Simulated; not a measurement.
TiPt$_{3}$ (Cu3Au type) was relaxed and computed twice (plane waves, PAW), once with LDA and once with PBE.

```
                                                         run 1                                     run 2
--------------------  ----------------------------------------  ----------------------------------------
cell                  a = b = c = 3.8731 Å, α = β = γ = 90.00°  a = b = c = 3.9480 Å, α = β = γ = 90.00°
ΔH_f (eV/atom)                                           -0.90                                     -0.86
B₀ by P(V) fit (GPa)                                       283                                       235
```

**Question.** Which run used which functional?

**Answer.** Run 1 is LDA, run 2 is PBE.

All cells were relaxed under the symmetry of their starts (and spin orders); stability against distortions was not tested throughout. Rows with no word on spin ran without spin polarisation. Spin–orbit coupling is left out wherever it is not named.

Potentials: the later of the program's two PAW sets.

The program is a plane-wave DFT code.

Formation energies count from the lowest solids of the elements computed at the same level, not from gases.
